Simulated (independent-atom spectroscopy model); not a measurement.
Simulated: specular X-ray reflectivity by Parratt recursion with Névot-Croce roughness and Henke factors; no beam divergence or background; θ is the grazing angle of incidence, not 2θ. Photon energy 6930.3 eV (λ = 1.7890 Å).

**Question.** A film of Si₃N₄ lies on GaAs (density 5.32 g/cm³, roughness 0.88 nm). What thickness, density and surface roughness give this curve?

```
θ (°)  log₁₀ R
  0.1    -0.01
 0.15    -0.01
  0.2    -0.02
 0.25    -0.02
  0.3    -0.05
 0.35    -0.30
  0.4    -1.64
 0.45    -1.44
  0.5    -1.58
 0.55    -1.87
  0.6    -2.31
 0.65    -2.95
  0.7    -3.44
 0.75    -3.13
  0.8    -2.95
 0.85    -2.94
  0.9    -3.07
 0.95    -3.33
    1    -3.72
 1.05    -4.25
  1.1    -4.44
 1.15    -4.19
  1.2    -4.04
 1.25    -4.04
  1.3    -4.16
 1.35    -4.40
  1.4    -4.76
 1.45    -5.23
  1.5    -5.42
 1.55    -5.22
  1.6    -5.09
 1.65    -5.09
  1.7    -5.20
 1.75    -5.42
  1.8    -5.75
 1.85    -6.18
  1.9    -6.42
 1.95    -6.30
    2    -6.18
 2.05    -6.17
  2.1    -6.28
 2.15    -6.48
  2.2    -6.79
 2.25    -7.18
  2.3    -7.47
 2.35    -7.43
  2.4    -7.34
 2.45    -7.34
  2.5    -7.43
 2.55    -7.63
  2.6    -7.91
 2.65    -8.28
  2.7    -8.59
 2.75    -8.65
  2.8    -8.59
 2.85    -8.60
  2.9    -8.69
 2.95    -8.88
```

**Answer.** The curve was made with thickness 12.4 nm, density 3.1 g/cm³ and roughness 0.83 nm. In a fit the fringe spacing fixes the thickness, the fringe contrast the density (the film is lighter than the substrate, whose critical angle can dominate), and the decay at high angle the roughness. Three successive clear minima on this grid, from 1.9° to 2.75°, give λ/(2Δsin θ) ≈ 12 nm without a refraction correction.
